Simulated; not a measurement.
Input:

LiAuO₂:
```cif
data_Au4Li4O8
_chemical_formula_sum 'Li4 Au4 O8'
_space_group_name_H-M_alt 'I4122'
_space_group_IT_number 98
_space_group_name_Hall 'I 4bw 2bw'
_cell_length_a 4.14508
_cell_length_b 4.14508
_cell_length_c 10.45666
_cell_angle_alpha 90.000
_cell_angle_beta 90.000
_cell_angle_gamma 90.000
loop_
_atom_site_label
_atom_site_type_symbol
_atom_site_symmetry_multiplicity
_atom_site_Wyckoff_symbol
_atom_site_fract_x
_atom_site_fract_y
_atom_site_fract_z
_atom_site_occupancy
Li1 Li 4 a 0.00000 0.00000 0.00000 1
Au1 Au 4 b 0.00000 0.00000 0.50000 1
O1 O 8 f 0.24423 0.75000 0.12500 1
```
(The calculation used a cell of 8 atoms; values per cell refer to that cell.)

This is the LDA-relaxed structure.

**Question.** All from the unnamed program at the LDA level (PAW), unless another level is named. Give the electronic dielectric constant ε∞ (DFPT).

**Answer.** 5.13 (xx = yy), 8.04 (zz).

**Question.** What about the Born charges (a third of the trace)?

**Answer.** Li +1.18, Au +1.82, O -1.50 e.

**Question.** Next, the static dielectric constant ε0 (ions relaxed, cell fixed)?

**Answer.** 8.13 (xx = yy), 10.5 (zz).

Space group I4_122. The first step of the workflow began from a Materials Project structure, measured or hypothetical; the Crystallography Open Database copy checked does not list it. With Li and Au taken as one species the cell has the higher symmetry P4_2/mmc, so it may be an ordered model of a mixed-site phase. Whether it is the stable phase at ambient conditions was not checked. The cell was relaxed with LDA under the symmetry of its start; of distortions, only those at the zone centre were tested. Scalar-relativistic: spin–orbit coupling is off unless named, which matters more the heavier the elements.

Potentials: the later of the program's two PAW sets.
